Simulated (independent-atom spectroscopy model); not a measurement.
Ion backscattering of Eu₂B₅Os₃

Material: Eu₂B₅Os₃, density 10.755 g/cm³ (from a cell in the Crystallography Open Database). Calculated for a thin film: kinematic factor at the mean atomic weight, Rutherford cross section in the laboratory frame with L'Ecuyer screening, area = atoms × cross section. Energy loss, isotope splitting and nuclear resonances are left out, resolution is ideal, and atoms about as light as the ion give no peak.

Conditions: 2 MeV ⁴He ions, scattering angle 160°.

```csv
energy (keV),assignment,relative intensity,kinematic factor,cross section (b/sr)
442,B,0.56,0.2209,0.0261
1806,Eu,46.0,0.9028,5.39
1843,Os,100.0,0.9216,7.82
```

**Question.** How do the shares of the listed intensity compare with the atomic fractions?

**Answer.** Os: 68.3 % of the intensity, 30.0 % of the atoms; Eu: 31.4 % of the intensity, 20.0 % of the atoms; B: 0.4 % of the intensity, 50.0 % of the atoms. The Rutherford cross section grows roughly as Z².
